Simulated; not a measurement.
## How the functional changes RaS (WC-type start)

The compound was started in one structure type and brought to zero pressure at each level (plane-wave PAW code unnamed, Gaussian smearing of 0.05 eV, scalar-relativistic unless SOC, spin–orbit coupling, is named).

The structure was built from a prototype; whether the compound forms in it isn't claimed.

The cell at PBEsol (neighbours within 15 % of each site's shortest distance, so a longer bond may be listed from one end only): The structure is hexagonal, space group P-6m2 (No. 187). The conventional cell has a = 4.414 Å, b = 4.414 Å, c = 4.027 Å, α = 90.00°, β = 90.00°, γ = 120.00°. Around Ra (site symmetry -6m2) lie 6 S at 3.25 Å. S (site symmetry -6m2) is surrounded by 6 Ra at 3.25 Å.

| level | cutoff (eV) | k-mesh | final group | a (Å) | c (Å) | V (Å³/atom) | gap (eV) | B0 (GPa) | E_f (eV/atom) |
| --- | --- | --- | --- | --- | --- | --- | --- | --- | --- |
| PBEsol | 600 | 6×6×6 | P-6m2 | 4.414 | 4.027 | 33.98 | 1.89 | 40 | -1.86 |
| r²SCAN | 600 | 6×6×6 | P-6m2 | 4.483 | 4.094 | 35.63 | 2.44 | 38 | -2.14 |

Question: Predict the results of PBE (600 eV, 6×6×6 mesh).

Answer: final group P-6m2, a (Å) 4.494, c (Å) 4.087, V (Å³/atom) 35.74, gap (eV) 2.03, B0 (GPa) 36, E_f (eV/atom) -1.84.

Volumes against PBE: PBEsol −4.9 %, r²SCAN −0.3 %. PBEsol < PBE is the usual order of volumes: a stronger gradient correction lowers the energy of inhomogeneous, expanded densities and so lengthens the bonds (here 1.7 % in length from PBEsol to PBE, a third of the change in volume). Of these two, the larger cell is the softer: stretching the PBEsol crystal to the PBE volume along its own (Murnaghan) curve would take its modulus to B0 (V0/V)^B0′ = 40 × (33.98/35.74)^4.0 = 33 GPa, against 36 GPa found, so volume alone would soften it more than is found. r²SCAN widens the gap by 0.41 eV over PBE, as meta-GGAs in the generalised Kohn–Sham scheme often do. The formation energy spans 0.30 eV/atom over the functionals (r²SCAN lowest, PBE highest); the spread holds the functional's effect on the elements as well as on the compound.

The heavy elements are treated without spin–orbit coupling. The PAW datasets are PBE ones. The gaps are differences of one-electron levels. E_f is the formation energy from the elements run alike, at 0 K, without zero-point energy or dispersion between the molecules, chains or layers of the solid elements; it is good to about 0.01 eV/atom as a calculation.

All runs used the PAW datasets of the set soft_2.

Wall times with 2 atoms in the input, where recorded: PBEsol fixed-volume relaxation (4 runs), 3 to 4.4 s each on 4 threads; PBEsol single point, 7.8 s on 4 threads; PBE fixed-volume relaxation (7 runs), 13 to 22 s each on 2 threads; r2SCAN fixed-volume relaxation (5 runs), 28 to 40 s each on 2 threads; PBE single point, 38 s on 2 threads; r2SCAN single point, 62 s on 2 threads. They ran on Arm Neoverse N1 or Arm Neoverse V2 (where recorded). Launch command of the longest: `dft run input.yaml --threads 2 --pin off --max-ram 3072MiB --backend cpu --events-out ev --progress --plain --runs-dir out`. The times give a sense of scale, and aren't a controlled comparison. Some hosts were shared, and the program was a development build.
